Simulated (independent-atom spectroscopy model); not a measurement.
**Tl₂HgGeTe₄: ion backscattering**

Material: Tl₂HgGeTe₄, density 8.022 g/cm³ (from a cell in the Crystallography Open Database). Simulated ion backscattering from a thin film (Rutherford cross sections with L'Ecuyer screening, mean atomic weights, no energy loss or resonances); ideal resolution, and atoms about as light as the ion give no peak.

Conditions: 2 MeV ⁴He ions, scattering angle 160°.

```
energy (keV)  assignment  relative intensity  kinematic factor  cross section (b/sr)
        1615          Ge                 7.9            0.8073                  1.40
        1771          Te                83.0            0.8854                  3.68
        1851          Hg                48.8            0.9255                  8.66
        1854          Tl               100.0            0.9268                  8.87
```
